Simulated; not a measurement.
A run. Input:

Input:
```yaml
crystal:
  lattice:
    - [2.7380154209, 0.0, 0.0]
    - [-1.3690077105, 2.3711909105, 0.0]
    - [0.0, 0.0, 8.8240950932]
  atoms:
    - { symbol: Re, position: [0.0, 0.0, 0.0] }
    - { symbol: Re, position: [0.0, 0.0, 0.5] }
    - { symbol: Re, position: [0.3333333333, 0.6666666667, 0.25] }
    - { symbol: Re, position: [0.6666666667, 0.3333333333, 0.75] }
kpoints:
  mp_grid: { grid: [17, 17, 5] }
  band_path:
    path:
      - [[0.0, 0.0, 0.0], [0.5, 0.0, 0.0], [0.3333333333, 0.3333333333, 0.0], [0.0, 0.0, 0.0], [0.0, 0.0, 0.5], [0.5, 0.0, 0.5], [0.3333333333, 0.3333333333, 0.5], [0.0, 0.0, 0.5]]  # Γ-M-K-Γ-A-L-H-A
      - [[0.5, 0.0, 0.5], [0.5, 0.0, 0.0]]  # L-M
      - [[0.3333333333, 0.3333333333, 0.5], [0.3333333333, 0.3333333333, 0.0]]  # H-K
    npoints: 12
basis: { xc_grid: 2 }
hamiltonian:
  xc: lda
  pseudopotentials: { kind: paw }
scf:
  n_extra_bands: 8
  convergence: { dr2_threshold: 0.0000000001 }
  occupations: { method: gaussian, width: 0.1 }
checkpoint: { write: metal.run }
output:
  forces: true
  stress: true
  eigenvalues: true
  cutoff_correction: 700 eV
  dos:
    e_range: [-15.0, 12.0]
    de: 0.05
    nscf_kmesh: { grid: [26, 26, 7] }
    projected: { site_lists: { cell: [Re] } }
```

Output (shortened):

```
Pseudopotential: Re, paw, valence charge 15
Functional definition: SPW92
Crystal: 4 atoms, lattice volume = 57.289 Å³
Basis set: ecut = 420 eV, 1127 PW (Γ), exchange–correlation on 40×40×120 points (8 copies of the dense FFT grid, shifted against one another)
Bands: 38, of which v1, the nominal top of the filled ones, is band 30 counted from 1 (29 counted from 0)
Symmetry: 24 space group operations
Space group: P63/mmc (ITA 194), of the structure as read, at distance tolerance 3.9e-5 Å
k-points: 99 of 1445
SCF iter   1: F=—  HF=-42430.622299 eV  |F-HF|=—  |Δ(HF+E_count)|=         —  Δρ=1.12e-2  dr2=4.97e-2  ethr=1.77e-3  ⟨swp⟩=5.4  Hψ=13745  notcnv=0
preconditioner: auto → Kerker (q_TF=auto, 2.749 Å⁻¹)
SCF iter   2: F=—  HF=-42430.616391 eV  |F-HF|=—  |Δ(HF+E_count)|=   5.91e-3  Δρ=6.19e-3  dr2=1.42e-2  ethr=8.29e-5  ⟨swp⟩=1.1  Hψ=4568  notcnv=0
SCF iter   3: F=—  HF=-42430.613657 eV  |F-HF|=—  |Δ(HF+E_count)|=   2.73e-3  Δρ=6.14e-4  dr2=1.14e-4  ethr=2.37e-5  ⟨swp⟩=2.0  Hψ=4810  notcnv=0
SCF iter   4: F=—  HF=-42430.613636 eV  |F-HF|=—  |Δ(HF+E_count)|=   2.10e-5  Δρ=7.32e-5  dr2=2.05e-6  ethr=1.91e-7  ⟨swp⟩=2.3  Hψ=4943  notcnv=0
SCF iter   5: F=—  HF=-42430.613635 eV  |F-HF|=—  |Δ(HF+E_count)|=   1.31e-6  Δρ=2.23e-5  dr2=2.43e-7  ethr=3.42e-9  ⟨swp⟩=2.3  Hψ=5562  notcnv=0
SCF iter   6: F=—  HF=-42430.613635 eV  |F-HF|=—  |Δ(HF+E_count)|=   4.68e-8  Δρ=3.03e-6  dr2=5.16e-9  ethr=4.05e-10  ⟨swp⟩=2.0  Hψ=4706  notcnv=0
SCF iter   7: F=-42430.613635 eV  HF=-42430.613635 eV  |F-HF|=0.00e0  |Δ(HF+E_count)|=  7.86e-10  Δρ=3.86e-7  dr2=5.86e-11  ethr=1.00e-12  ⟨swp⟩=6.6  Hψ=16803  notcnv=0
SCF 1 converged in 7 iterations: F = -42430.613635 eV  dr2 = 5.86e-11
NSCF: frozen V_eff on 111 k-points
NSCF: frozen V_eff on 280 k-points
SCF converged after 7 iterations
Free energy (F): -42430.613635 eV
Harris-Foulkes:  -42430.613635 eV  (|F-HF|=0.00e0)
Internal energy: -42430.600764 eV  (E = F + TS)
E sigma→0 (E₀):  -42430.607199 eV
Entropy (-TS):   -0.012871 eV (-3.218 meV/atom)
Estimated correction to a cutoff of 700 eV: -0.009002 eV
Fermi energy:    24.490978 eV
--- Per-component energies (eV) ---
  E_band       = -263.235885
  E_kinetic    = 2175.084252
  E_local      = -2967.508164  (includes V_loc(G=0)·N_el)
  E_nonlocal   = 215.909421
  E_hartree    = 1065.509289
  E_xc         = -1606.891210
  E_vxc        = -1223.079078  (∫ρ·V_xc dr)
  E_paw        = -33607.679199  (= ΣΔE_a)
  E_vpaw       = -594.660409  (= ΣTr[D̂ρ^β])
  E_aug_tail   = -0.000325  (compensation charges beyond the density's cutoff)
  E_ewald      = -7706.301133
  E_core_change = 1.276305  (= ΣΔE_core)
  E_smearing   = -0.012871  (= −TS)
  E_closure    =  0.000000  (closes the sum)
  Σ components = -42430.613635   (vs F -42430.613635, Δ=0.00e0)
  [band-id]    e_kinetic+e_local+e_nonlocal+2·e_hartree+e_vxc+e_vpaw+e_augmentation_tail = -263.235725   (vs E_band -263.235885, Δ=1.60e-4)
--- Forces (eV/Å), atoms counted from 1 ---
  atom   1  Re     0.00000000     0.00000000     0.00000000
  atom   2  Re     0.00000000     0.00000000     0.00000000
  atom   3  Re     0.00000000     0.00000000     0.00000000
  atom   4  Re     0.00000000     0.00000000     0.00000000
  max |Σ_I F_I| component: 9.25e-18 eV/Å
--- Stress (GPa, compression-positive) ---
       -0.008119       0.000000       0.000000
        0.000000      -0.008119       0.000000
        0.000000       0.000000      -0.002916
  P = ⅓ Tr σ = -0.0064 GPa (-0.064 kbar)
--- Band table (eV; the first three rows and the last of 99) ---
  k-point 0: bands = ["-55.3732", "-55.3219", "-55.2776", "-55.2256", "-17.9529", "-17.3354", "-17.2344", "-16.7800", "-16.7800", "-16.6845", "-16.6845", "-16.6830", "-16.6830", "-16.5858", "-16.5858", "-16.5660", "14.3860", "16.7670", "16.8360", "17.5988", …
  k-point 1: bands = ["-55.3700", "-55.3308", "-55.2687", "-55.2289", "-17.9214", "-17.5016", "-17.0634", "-16.7754", "-16.7754", "-16.7137", "-16.7137", "-16.6536", "-16.6536", "-16.6024", "-16.5906", "-16.5906", "14.5115", "16.1235", "17.3072", "17.6092", …
  k-point 2: bands = ["-55.3606", "-55.3466", "-55.2527", "-55.2384", "-17.8296", "-17.6851", "-16.8672", "-16.7618", "-16.7618", "-16.7405", "-16.7405", "-16.7070", "-16.6263", "-16.6263", "-16.6046", "-16.6046", "14.8758", "15.4389", "17.5555", "17.6183", …
  k-point 98: bands = ["-55.2288", "-55.2287", "-55.1833", "-55.1832", "-17.6442", "-17.6377", "-17.5812", "-17.5213", "-17.3985", "-17.3745", "-17.3103", "-17.2650", "-16.9703", "-16.9507", "-16.9087", "-16.8490", "19.2094", "19.2230", "19.8272", "19.9420", …
```

Cost: roughly 30 core-seconds on shared cores.

Space group P6_3/mmc (dhcp (α-La type)). The first step of the workflow began from a Materials Project structure, measured or hypothetical. Its sites differ from those of the usual phase in this space group: another stacking or structure type. The LDA relaxation kept the symmetry of its start; whether a distortion lowers the energy is not shown. The run is not spin-polarised. Scalar-relativistic: spin–orbit coupling is off unless named, which matters more the heavier the elements.

Potentials: the later of the program's two PAW sets.

The program is a plane-wave DFT code.
